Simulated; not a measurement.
ScN4Si2:
```
CELL_PARAMETERS angstrom
      2.98685     0.00000     0.00000
     -1.49342     2.58668     0.00000
      0.00000     0.00000    40.00000
ATOMIC_POSITIONS crystal
  N  0.33333 0.66667 0.41171
  Si 0.66667 0.33333 0.42409
  N  0.66667 0.33333 0.46801
  Sc 0.00000 0.00000 0.50000
  N  0.33333 0.66667 0.53199
  Si 0.33333 0.66667 0.57591
  N  0.66667 0.33333 0.58829
```
The layer is periodic in x and y and isolated along z.

Relaxed with PBE. Special points in fractions of this cell's reciprocal vectors: Γ (0.000, 0.000, 0.000); M (0.500, 0.000, 0.000); K (0.333, 0.333, 0.000).

**Question.** List the band energies nearest the Fermi level at these points for the unnamed program at the PBE level (PAW).

**Answer.** In eV from the Fermi level; about four levels below and three above (degenerate sets whole), none deeper than 8.9 eV; points with the same levels are listed once.

```
k                    below           above
-  -----------------------  --------------
Γ  -1.70 -0.92 -0.92 -0.74  0.83 0.83 3.81
M  -2.78 -1.05 -0.76 -0.13  0.15 2.49 4.22
K  -2.11 -1.08 -0.38 -0.38  5.27 5.27 5.82
```

Space group P-3m1 (MA2Z4 (octahedral core, outer Z over the far inner Z)-type). The layer was typed in or built on a layer type; whether it exists free-standing was not checked. The PBE relaxation kept the symmetry of its start; whether a distortion lowers the energy is not shown. The workflow began spin-polarised and lost its moments. The levels are those of the non-magnetic state.

Potentials: the later of the program's two PAW sets.
